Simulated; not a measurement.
ZnGa$_{2}$Te$_{4}$:
```xyz
7
Lattice="-3.0335 3.0335 6.0115 3.0335 -3.0335 6.0115 3.0335 3.0335 -6.0115" Properties=species:S:1:pos:R:3 pbc="T T T"
Zn     0.0000     0.0000     0.0000
Ga     0.0000     0.0000     6.0115
Ga     3.0335     0.0000     3.0057
Te     1.6029    -1.4147     7.6143
Te     1.6188     1.4306    -1.6028
Te     1.4306     4.4482     1.6028
Te     1.4147     1.6029     4.4086
```

Relaxed with PBE.

Which orbitals make up the states near the band edges in PBE in a plane-wave PAW code?

Top 1 eV of the valence band: Te 5p 88 %, Ga 4p 6 %. Bottom 1 eV of the conduction band: Te 5p 50 %, Ga 4s 29 %, Ga 4p 8 %, outside the projected shells 7 %. Projections are on Löwdin-orthogonalised atomic valence shells; empty p or d shells of many metals are not among them.

Tabulate the density of states.

States/eV per cell of 7 atoms, in 0.25 eV bins, energy from the valence-band maximum.

```
E (eV)  total  Te 5p  Zn 3d  Ga 4p
------  -----  -----  -----  -----
-7.85    0.00   0.00   0.00   0.00
-7.60    0.00   0.00   0.00   0.00
-7.35    0.00   0.00   0.00   0.00
-7.10    0.00   0.00   0.00   0.00
-6.85    5.44   0.37   4.72   0.01
-6.60   34.56   0.83  33.03   0.11
-6.35    0.64   0.18   0.15   0.01
-6.10    4.10   1.43   0.41   0.12
-5.85    3.21   1.16   0.26   0.09
-5.60    1.75   0.70   0.11   0.09
-5.35    4.48   1.78   0.22   0.16
-5.10    1.81   0.67   0.10   0.06
-4.85    0.09   0.05   0.00   0.01
-4.60    1.23   0.66   0.01   0.14
-4.35    1.64   0.90   0.01   0.16
-4.10    2.55   1.42   0.01   0.20
-3.85    2.14   1.29   0.01   0.14
-3.60    0.40   0.26   0.00   0.02
-3.35    3.81   2.65   0.03   0.92
-3.10    4.25   2.96   0.03   1.02
-2.85    6.32   4.42   0.05   1.44
-2.60    5.45   3.96   0.03   1.11
-2.35    5.74   4.23   0.03   1.15
-2.10    5.58   4.33   0.04   0.90
-1.85    7.70   6.27   0.06   0.95
-1.60    5.89   4.76   0.05   0.77
-1.35    7.14   5.99   0.07   0.62
-1.10    4.46   3.81   0.04   0.31
-0.85    4.71   4.06   0.03   0.35
-0.60    6.49   5.76   0.05   0.34
-0.35    3.41   3.07   0.03   0.15
-0.10    0.99   0.90   0.01   0.03
0.15     0.00   0.00   0.00   0.00
0.40     0.00   0.00   0.00   0.00
0.65     0.00   0.00   0.00   0.00
0.90     0.00   0.00   0.00   0.00
1.15     0.07   0.03   0.00   0.00
1.40     1.27   0.60   0.00   0.09
1.65     4.55   2.27   0.01   0.31
1.90     6.02   3.04   0.01   0.50
2.15     2.79   1.39   0.00   0.27
2.40     2.68   0.94   0.00   0.64
2.65     3.27   0.81   0.00   0.99
2.90     3.86   1.02   0.00   1.18
3.15     3.08   0.75   0.00   1.13
3.40     3.36   0.73   0.00   1.43
3.65     3.66   0.74   0.00   1.76
3.90     4.00   0.85   0.00   1.97
4.15     7.67   1.73   0.00   3.39
4.40     5.63   1.19   0.00   2.29
4.65     5.70   1.14   0.00   2.10
4.90     5.99   1.21   0.00   2.11
5.15     5.17   0.89   0.00   1.48
5.40     4.70   0.76   0.00   1.21
5.65     5.55   0.59   0.00   0.89
5.90     5.41   0.51   0.00   0.76
```

Space group I-4. The first step of the workflow began from a Materials Project structure, measured or hypothetical; the Crystallography Open Database copy checked does not list it. Whether it is the stable phase at ambient conditions was not checked. The cell was relaxed with PBE under the symmetry of its start; its stability against distortions is not shown here. Scalar-relativistic: spin–orbit coupling is off unless named, which matters more the heavier the elements.

Potentials: the later of the program's two PAW sets.
